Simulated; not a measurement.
Si$_{2}$Ni (fluorite or antifluorite type), relaxed and computed with several functionals (plane waves, PAW). Much of their spread follows the volume that each gives.

```tsv
functional	V (Å³/atom)	B₀ by P(V) fit (GPa)
PBEsol	13.04	159
LDA	12.75	?
PBE	13.45	143
r²SCAN	13.03	162
```

Q: Fit a straight line to ln B₀ against ln V and predict the withheld value.

A: Least squares on the 3 shown rows: ln B₀ = -3.69 × ln V + (14.553), with a scatter of 1 %. For LDA this gives 174. The run itself gave 166, outside the scatter. That scatter is no safe error bar here: two of the three rows have nearly the same volume, and LDA's volume lies outside the fitted range.

All cells were relaxed under the symmetry of their starts (and spin orders); stability against distortions was not tested throughout. Rows with no word on spin ran without spin polarisation.

Potentials: the earlier of the program's two PAW sets. The files were generated under PBE; for other functionals the program regenerates the frozen cores, and for LDA and PBEsol the local potential too.

The program is a plane-wave DFT code.
